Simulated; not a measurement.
# Run, LiH₄ClO₂

Input file of the program:

```yaml
crystal:
  lattice:
    - [5.264829, 0.0, 0.0]
    - [2.628371, 5.785362, 0.0]
    - [0.880769, 2.69726, 5.695742]
  atoms:
    - { symbol: Cl, position: [0.25544, 0.12204, 0.23322] }
    - { symbol: Cl, position: [0.74456, 0.87796, 0.76678] }
    - { symbol: Li, position: [0.309, 0.378, 0.483] }
    - { symbol: Li, position: [0.691, 0.622, 0.517] }
    - { symbol: O, position: [0.9858, 0.7182, 0.2951] }
    - { symbol: O, position: [0.0142, 0.2818, 0.7049] }
    - { symbol: O, position: [0.6131, 0.4807, 0.2914] }
    - { symbol: O, position: [0.3869, 0.5193, 0.7086] }
    - { symbol: H, position: [0.978946, 0.862133, 0.315071] }
    - { symbol: H, position: [0.021054, 0.137867, 0.684929] }
    - { symbol: H, position: [0.808113, 0.371732, 0.301509] }
    - { symbol: H, position: [0.191887, 0.628268, 0.698491] }
    - { symbol: H, position: [0.58352, 0.622471, 0.138905] }
    - { symbol: H, position: [0.41648, 0.377529, 0.861095] }
    - { symbol: H, position: [0.967163, 0.779301, 0.127484] }
    - { symbol: H, position: [0.032837, 0.220699, 0.872516] }
kpoints:
  mp_grid: { grid: [4, 4, 3], shift: [0.0, 0.5, 0.5] }
magnetization:
  spin_polarized: false
scf:
  occupations: { method: fermi_dirac }
  lower_state_search: "off"
  max_iter: 200
hamiltonian:
  pseudopotentials: { kind: paw }
  xc: r2scan
basis:
  ecutwfc: 500
  fft_grid_basis: typed
output:
  forces: true
  stress: true
  eigenvalues: true
  populations: true
  elf: true
  write_potential: true
  volumetric_format: npy
  dos:
    e_range: [-12, 8]
    de: 0.05
    projected: { site_lists: { Cl: [Cl], H: [H], Li: [Li], O: [O] } }
checkpoint:
  read: saved_state
```

The saved state is an earlier solution for the same cell, perhaps on another mesh. 

Excerpt of what it printed:

```
SCF iter   1: F=-4989.4269 eV  Δρ=6.59e-4  dr2=1.14e-4  dr2_τ=3.43e-4
SCF iter   2: F=-4989.4270 eV  Δρ=3.41e-4  dr2=3.02e-5  dr2_τ=1.03e-4
SCF iter   3: F=-4989.4270 eV  Δρ=7.80e-5  dr2=6.23e-6  dr2_τ=3.14e-6
SCF iter   4: F=-4989.4270 eV  Δρ=1.66e-5  dr2=3.49e-7  dr2_τ=1.27e-7
SCF iter   5: F=-4989.4270 eV  Δρ=6.84e-6  dr2=3.03e-8  dr2_τ=3.32e-8
Free energy (F): -4989.4270 eV
Harris-Foulkes:  -4989.4270 eV  (|F-HF|=1.13e-7)
Internal energy: -4989.4270 eV  (E = F + TS)
E sigma→0 (E₀):  -4989.4270 eV
Fermi energy:    2.0854 eV
--- Per-component energies (eV) ---
  E_band       = -551.1511
  E_kinetic    = 1183.8737
  E_local      = -3146.0394  (includes V_loc(G=0)·N_el)
  E_nonlocal   = 195.3706
  E_hartree    = 1084.7067
  E_xc         = -592.4289
  E_vxc        = -824.9225  (∫ρ·V_xc dr)
  E_paw        = -2024.8964  (= ΣΔE_a)
  E_vpaw       = -180.9918  (= ΣTr[D̂ρ^β])
  E_aug_tail   = 0.0006  (compensation charges beyond the density's cutoff)
  E_vtau       = 52.1396  (kinetic-family band-sum trace: ∫τ·v_τ [+ j·A + Jᵃ·Aᵃ] dr)
  E_ewald      = -1689.6133
  E_core_change = -0.4006  (= ΣΔE_core)
  E_smearing   =  0.0000  (= −TS)
--- Forces (eV/Å), atoms counted from 1 ---
  atom   1  Cl    -0.1623     0.1622     0.0774
  atom   2  Cl     0.1623    -0.1622    -0.0774
  atom   3  Li     0.3152    -0.1588    -0.0588
  atom   4  Li    -0.3152     0.1588     0.0588
  atom   5  O     -0.0361    -0.0792     0.3831
  atom   6  O      0.0361     0.0792    -0.3831
  atom   7  O     -0.2120     0.3438     0.4024
  atom   8  O      0.2120    -0.3438    -0.4024
  atom   9  H      0.4187     0.3858    -0.0045
  atom  10  H     -0.4187    -0.3858     0.0045
  atom  11  H      0.2251    -0.6254    -0.2842
  atom  12  H     -0.2251     0.6254     0.2842
  atom  13  H      0.0873     0.0658    -0.4203
  atom  14  H     -0.0873    -0.0658     0.4203
  atom  15  H     -0.3689    -0.2140    -0.4522
  atom  16  H      0.3689     0.2140     0.4522
--- Stress (GPa, compression-positive) ---
       -0.2601       0.2382       0.0370
        0.2382      -0.3936      -0.3205
        0.0370      -0.3205      -0.2154
  P = ⅓ Tr σ = -0.2897 GPa (-2.897 kbar)
```

Origin: a known structure type with other elements, at an estimated volume, so it need not be a known compound.

Cost: the run behind this (16 atoms in its input) took 29 s (wall time) on one thread (processor not recorded). The program was a development build.
